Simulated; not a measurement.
Here is the system:

AgCl:
```
CELL_PARAMETERS angstrom
      0.00000     2.77243     2.77243
      2.77243     0.00000     2.77243
      2.77243     2.77243     0.00000
ATOMIC_POSITIONS crystal
  Ag 0.50000 0.50000 0.50000
  Cl 0.00000 0.00000 0.00000
```

This is the r²SCAN-relaxed structure.

All from the unnamed program at the r²SCAN level (PAW), unless another level is named. Give the static dielectric constant ε0 (ions relaxed, cell fixed).

10.9.

Give the electronic dielectric constant ε∞ (DFPT).

4.52.

Give the Bader charges.

Ag +0.62, Cl -0.62 e.

Predict the Born charges (a third of the trace).

Ag +1.41, Cl -1.41 e.

Space group Fm-3m (rock salt). The cell was relaxed with r²SCAN under the symmetry of its start; phonons on a q-mesh show no instability. The run is not spin-polarised. Scalar-relativistic: spin–orbit coupling is off unless named, which matters more the heavier the elements.

Potentials: the later of the program's two PAW sets.
